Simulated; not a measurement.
With DFT-r²SCAN with PAW potentials, K3AuO in the anti-perovskite structure (Pm-3m) relaxes to a = 5.224 Å. Au has 12 nearest neighbours from 3.69 Å (cuboctahedral); O has 6 nearest neighbours from 2.61 Å (octahedral). Against the elements it lies at -813 meV/atom, with no fitted shifts.

The Kohn–Sham gap is 0.72 eV (indirect). The valence maximum lies at Γ and the conduction minimum at X (3 equivalent valleys). The screened hybrid HSE06 puts the gap at 1.45 eV. Gap from r²SCAN with spin–orbit coupling: 0.65 eV. Electrons at the band edge weigh 0.25, 0.52, 0.52 mₑ (principal values).

An equation-of-state fit gives a bulk modulus of 21.8 GPa. The relaxed-ion elastic constants in GPa are C11 = 48.2, C12 = 8.6, C44 = 9.8. The elastic constants imply a Debye temperature near 199 K. Bader charges are K +0.78, Au -0.85, O -1.49 e.

The workflow started from a Materials Project entry (that database holds measured and hypothetical structures alike); the Crystallography Open Database files this formula in space group No. 221, but the cells were not matched. Whether it is the stable phase at ambient conditions was not checked. The cell was relaxed with r²SCAN under the symmetry of its start; whether a distortion lowers the energy is not shown. The references are the lowest solids computed at this level, not always the standard phases (solids in place of the gases). Scalar-relativistic: spin–orbit coupling is off unless named, which matters more the heavier the elements.

Potentials: the later of the program's two PAW sets.
